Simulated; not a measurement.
Input:

MoC in space group Pm-3m (No. 221; Mo on 3c, C on 3d), a = 4.171 Å, b = 4.171 Å, c = 4.171 Å, α = 90.00°, β = 90.00°, γ = 90.00°.

This is the PBEsol-relaxed structure.

Q: All from the unnamed program at the PBEsol level (PAW), unless another level is named. Predict the bulk modulus (Birch–Murnaghan fit).

A: 278 GPa.

Q: Give the elastic constants (relaxed ions, GPa).

A: C11 = 579, C12 = 129, C44 = 76.9.

The start of the workflow was typed in or built on a structure type; neither database checked (COD, Materials Project) lists it. Its standing as an ambient phase is unchecked. The cell was relaxed with PBEsol under the symmetry of its start; phonons show weakly imaginary modes. No spin polarisation was allowed. Its formation energy is positive at this level, so the cell may be metastable or incomplete. As this level gives no gap, shear constants depend on the k-mesh and smearing (Fermi–Dirac, 0.1 eV here).

Potentials: the earlier of the program's two PAW sets. The files were generated under PBE; for other functionals the program regenerates the frozen cores, and for LDA and PBEsol the local potential too.
